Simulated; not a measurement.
Input:

Input:
```yaml
crystal:
  lattice:
    - [1.52664, -4.64204, 0.0]
    - [1.52664, 4.64204, 0.0]
    - [0.0, 0.0, 3.83154]
  atoms:
    - { symbol: Al, position: [0.639, 0.361, 0.25] }
    - { symbol: Ru, position: [0.918, 0.082, 0.25] }
    - { symbol: Al, position: [0.361, 0.639, 0.75] }
    - { symbol: Ru, position: [0.082, 0.918, 0.75] }
kpoints:
  mp_grid: { grid: [11, 11, 9] }
hamiltonian:
  xc: r2scan
  pseudopotentials: { kind: paw }
scf:
  occupations: { method: gaussian, width: 0.1 }
relax:
  f_tol: 0.02
  max_steps: 150
  cell: {}
output: { eigenvalues: true }
```

Output (shortened):

```
Pseudopotential: Al, paw, valence charge 3
Pseudopotential: Ru, paw, valence charge 16
Functional definition: r2SCAN
Crystal: 4 atoms, lattice volume = 54.306 Å³
Basis set: ecut = 500 eV, 1381 PW (Γ), exchange–correlation on 144×144×120 points (64 copies of the dense FFT grid, shifted against one another)
Bands: 23, of which v1, the nominal top of the filled ones, is band 19 counted from 1 (18 counted from 0)
Symmetry: 8 space group operations
Space group: Cmcm (ITA 63), of the structure as read, at distance tolerance 3.8e-5 Å
k-points: 180 of 1089
SCF 1 converged in 7 iterations: F = -12862.291511 eV  dr2 = 1.58e-8
relax step   1: F+E_penalty+E_count = -12862.29151095 eV  Δ(F+E_penalty+E_count) = +0.000e0 eV  max|allowed force component| = 2.261e0 eV/Å  Δτ_max = 0.0000 Å  P = +21.184 GPa  Ω = 54.306 Å³  (7 SCF iters, dr2 threshold 1.00e-7 eV, accepted)
Crystal: 4 atoms, lattice volume = 57.390 Å³
Basis set: ecut = 500 eV, 1459 PW (Γ), exchange–correlation on 144×144×120 points (64 copies of the dense FFT grid, shifted against one another)
SCF 2 converged in 8 iterations: F = -12862.907582 eV  dr2 = 7.29e-8
relax step   2: F+E_penalty+E_count = -12862.90758187 eV  Δ(F+E_penalty+E_count) = -6.161e-1 eV  max|allowed force component| = 6.924e-1 eV/Å  Δτ_max = 0.0529 Å  P = +2.970 GPa  Ω = 57.390 Å³  energy of the carried Pulay correction = -1.335e-3 eV  (8 SCF …
Crystal: 4 atoms, lattice volume = 57.334 Å³
Basis set: ecut = 500 eV, 1467 PW (Γ), exchange–correlation on 144×144×120 points (64 copies of the dense FFT grid, shifted against one another)
the search or the solves at the SCF's close seem to have found levels that the self-consistency loop had missed (the run counts 2) …
SCF 3 converged in 7 iterations: F = -12863.106506 eV  dr2 = 3.25e-7
relax step   3: F+E_penalty+E_count = -12863.10650622 eV  Δ(F+E_penalty+E_count) = -1.989e-1 eV  max|allowed force component| = 3.731e-1 eV/Å  Δτ_max = 0.0378 Å  P = +0.260 GPa  Ω = 57.334 Å³  energy of the carried Pulay correction = -1.311e-3 eV  (7 SCF …
Crystal: 4 atoms, lattice volume = 57.449 Å³
Basis set: ecut = 500 eV, 1463 PW (Γ), exchange–correlation on 144×144×120 points (64 copies of the dense FFT grid, shifted against one another)
SCF 4 converged in 9 iterations: F = -12863.402583 eV  dr2 = 5.34e-9
relax step   4: F+E_penalty+E_count = -12863.40258300 eV  Δ(F+E_penalty+E_count) = -2.961e-1 eV  max|allowed force component| = 9.265e-1 eV/Å  Δτ_max = 0.1448 Å  P = -2.171 GPa  Ω = 57.449 Å³  energy of the carried Pulay correction = -1.359e-3 eV  (9 SCF …
Crystal: 4 atoms, lattice volume = 57.478 Å³
Basis set: ecut = 500 eV, 1471 PW (Γ), exchange–correlation on 144×144×120 points (64 copies of the dense FFT grid, shifted against one another)
SCF 5 converged in 8 iterations: F = -12863.813099 eV  dr2 = 2.39e-7
relax step   5: F+E_penalty+E_count = -12863.81309902 eV  Δ(F+E_penalty+E_count) = -4.105e-1 eV  max|allowed force component| = 8.713e-1 eV/Å  Δτ_max = 0.1951 Å  P = -4.049 GPa  Ω = 57.478 Å³  energy of the carried Pulay correction = -1.372e-3 eV  (8 SCF …
Crystal: 4 atoms, lattice volume = 56.864 Å³
the search or the solves at the SCF's close seem to have found levels that the self-consistency loop had missed (the run counts 2) …
SCF 6 converged in 8 iterations: F = -12864.019727 eV  dr2 = 1.02e-7
relax step   6: F+E_penalty+E_count = -12864.01972691 eV  Δ(F+E_penalty+E_count) = -2.066e-1 eV  max|allowed force component| = 1.068e0 eV/Å  Δτ_max = 0.1804 Å  P = -4.046 GPa  Ω = 56.864 Å³  energy of the carried Pulay correction = -1.112e-3 eV  (8 SCF …
Crystal: 4 atoms, lattice volume = 54.992 Å³
Basis set: ecut = 500 eV, 1391 PW (Γ), exchange–correlation on 144×144×120 points (64 copies of the dense FFT grid, shifted against one another)
SCF 7 converged in 7 iterations: F = -12864.231864 eV  dr2 = 7.14e-8
relax step   7: F+E_penalty+E_count = -12864.23186374 eV  Δ(F+E_penalty+E_count) = -2.121e-1 eV  max|allowed force component| = 8.905e-2 eV/Å  Δτ_max = 0.0923 Å  P = +0.748 GPa  Ω = 54.992 Å³  energy of the carried Pulay correction = -3.035e-4 eV  (7 SCF …
Crystal: 4 atoms, lattice volume = 55.202 Å³
Basis set: ecut = 500 eV, 1399 PW (Γ), exchange–correlation on 144×144×120 points (64 copies of the dense FFT grid, shifted against one another)
SCF 8 converged in 5 iterations: F = -12864.234545 eV  dr2 = 8.14e-8
relax step   8: F+E_penalty+E_count = -12864.23454522 eV  Δ(F+E_penalty+E_count) = -2.681e-3 eV  max|allowed force component| = 8.817e-3 eV/Å  Δτ_max = 0.0048 Å  P = -0.038 GPa  Ω = 55.202 Å³  energy of the carried Pulay correction = -3.955e-4 eV  (5 SCF …
Crystal: 4 atoms, lattice volume = 55.196 Å³
SCF 9 converged in 5 iterations: F = -12864.234574 eV  dr2 = 1.24e-8
relax step   9: F+E_penalty+E_count = -12864.23457423 eV  Δ(F+E_penalty+E_count) = -2.902e-5 eV  max|allowed force component| = 1.142e-3 eV/Å  Δτ_max = 0.0011 Å  P = +0.002 GPa  Ω = 55.196 Å³  energy of the carried Pulay correction = -3.927e-4 eV  (5 SCF …
Crystal: 4 atoms, lattice volume = 55.196 Å³
SCF 10 converged in 7 iterations: F = -12864.235348 eV  dr2 = 2.87e-12
relax step  10: F+E_penalty+E_count = -12864.23534847 eV  Δ(F+E_penalty+E_count) = -7.742e-4 eV  max|allowed force component| = 1.346e-3 eV/Å  Δτ_max = 0.0000 Å  P = +0.007 GPa  Ω = 55.196 Å³  stress off target by 2.25e-2 GPa  SCF on the basis re-selected at …
SCF converged after 7 iterations
Free energy (F): -12864.235348 eV
Harris-Foulkes:  -12864.235348 eV  (|F-HF|=5.46e-12)
Internal energy: -12864.220821 eV  (E = F + TS)
E sigma→0 (E₀):  -12864.228085 eV
Entropy (-TS):   -0.014528 eV (-3.632 meV/atom)
Fermi energy:    15.540618 eV
--- Per-component energies (eV) ---
  E_band       = -297.568187
  E_kinetic    = 1085.589747
  E_local      = -3640.265862  (includes V_loc(G=0)·N_el)
  E_nonlocal   = 709.574909
  E_hartree    = 1287.647608
  E_xc         = -444.880821
  E_vxc        = -601.017724  (∫ρ·V_xc dr)
  E_paw        = -7907.043553  (= ΣΔE_a)
  E_vpaw       = -467.695125  (= ΣTr[D̂ρ^β])
  E_aug_tail   = 0.000188  (compensation charges beyond the density's cutoff)
  E_vtau       = 40.950440  (kinetic-family band-sum trace: ∫τ·v_τ [+ j·A + Jᵃ·Aᵃ] dr)
  E_ewald      = -3954.100909
  E_core_change = -0.742127  (= ΣΔE_core)
  E_smearing   = -0.014528  (= −TS)
  E_closure    =  0.000000  (closes the sum)
  Σ components = -12864.235348   (vs F -12864.235348, Δ=0.00e0)
--- Forces (eV/Å), atoms counted from 1 ---
  atom   1  Al     0.00000000    -0.00134614     0.00000000
  atom   2  Ru     0.00000000    -0.00051738     0.00000000
  atom   3  Al     0.00000000     0.00134614     0.00000000
  atom   4  Ru     0.00000000     0.00051738     0.00000000
  max |Σ_I F_I| component: 2.78e-17 eV/Å
--- Stress (GPa, compression-positive) ---
       -0.002025       0.000000       0.000000
        0.000000      -0.000454       0.000000
        0.000000       0.000000       0.022541
  P = ⅓ Tr σ = 0.0067 GPa (0.067 kbar)
--- Band table (eV; the first three rows and the last of 180) ---
  k-point 0: bands = ["-58.6339", "-58.6169", "-27.9811", "-27.9659", "-27.8698", "-27.8593", "-27.7716", "-27.7581", "5.3034", "9.1967", "11.7002", "11.8195", "12.3959", "13.3702", "14.5256", "14.6764", "14.7770", "14.8242", "14.8393", "14.9291", "15.9490", …
  k-point 1: bands = ["-58.6334", "-58.6174", "-27.9775", "-27.9640", "-27.8736", "-27.8630", "-27.7712", "-27.7585", "5.4344", "9.2427", "11.5045", "11.9123", "12.4029", "13.2289", "14.2971", "14.5069", "14.5447", "14.8386", "14.9206", "15.1448", "16.2007", …
  k-point 2: bands = ["-58.6319", "-58.6188", "-27.9669", "-27.9582", "-27.8844", "-27.8734", "-27.7701", "-27.7597", "5.8197", "9.2632", "11.1897", "12.0142", "12.3699", "12.9573", "14.0557", "14.1560", "14.2127", "14.6104", "15.2065", "15.4040", "16.7755", …
  k-point 179: bands = ["-58.6254", "-58.6248", "-27.9927", "-27.9893", "-27.8584", "-27.8552", "-27.7676", "-27.7621", "8.1913", "8.9359", "10.1391", "10.8731", "12.4044", "12.6208", "13.7090", "13.7181", "14.3493", "14.5089", "14.7741", "15.0058", …
--- Relaxed structure (9 steps of the walk, 9 accepted, 1 SCFs on fresh bases) ---
  F+E_penalty+E_count = -12864.23534847 eV   max|allowed force component| = 1.346e-3 eV/Å   (the final SCF, on the basis selected at the relaxed cell)
  cell:  # Å, volume = 55.1959 Å³
    - [1.4891222620958622, -4.540785862180323, 0.0]
    - [1.4891222620958622, 4.540785862180323, 0.0]
    - [0.0, 0.0, 4.081457065440336]
  atoms:
    - { symbol: Al, position: [0.5923184274031491, 0.4076815725968509, 0.24999999999999997] }
    - { symbol: Ru, position: [0.8641740369623211, 0.1358259630376789, 0.24999999999999997] }
    - { symbol: Al, position: [0.4076815725968509, 0.5923184274031491, 0.7499999999999999] }
    - { symbol: Ru, position: [0.1358259630376789, 0.8641740369623211, 0.7499999999999999] }
```

Cost: roughly 6 core-minutes on shared cores.

The start of the workflow was typed in or built on a structure type; neither database checked (COD, Materials Project) lists it. COD files the formula under space group No. 221, so this cell is another polymorph or a model. Whether it is the stable phase at ambient conditions was not checked. The cell was relaxed with r²SCAN under the symmetry of its start; its stability against distortions is not shown here. The run is not spin-polarised. Scalar-relativistic: spin–orbit coupling is off unless named, which matters more the heavier the elements.

Potentials: the later of the program's two PAW sets.

The program is a plane-wave DFT code.
